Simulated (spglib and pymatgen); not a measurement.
## Cs$_{2}$AgBiBr$_{6}$: a form to analyse

A powder of Cs₂AgBiBr₆ is cubic.

Simulated powder pattern, Cu Kα, λ = 1.54184 Å (kinematic, ideal powder, no thermal factors, no anomalous dispersion; the 18 strongest lines at most, above 1 %, up to 2θ = 90°):

```tsv
2θ (°)	I/Imax (%)
13.35	6.3
15.43	23
21.88	71
26.88	33
31.14	100
34.93	13
38.39	34
44.62	73
47.49	6.8
50.23	16
52.86	14
55.41	25
60.29	18
64.94	12
69.42	9.0
73.77	33
82.22	25
86.37	10
```

**Question.** Assign Miller indices and find the cell.

**Answer.** Centring F, a = 11.488 Å, b = 11.488 Å, c = 11.488 Å, α = 90.00°, β = 90.00°, γ = 90.00°. Lines: 13.35° (111), 15.43° (200), 21.88° (220), 26.88° (222), 31.14° (400), 34.93° (420), 38.39° (422), 44.62° (440), 47.49° (442)+(600), 50.23° (620), 52.86° (622), 55.41° (444), 60.29° (642), 64.94° (800), 69.42° (822)+(660), 73.77° (840), 82.22° (844), 86.37° (862)+(10 2 0). The structure behind the pattern has space group Fm-3m (No. 225); the lines alone need not fix it.

Structure: Materials Project mp-1078250, relaxed with DFT. By spglib and pymatgen, symprec 0.01 Å.
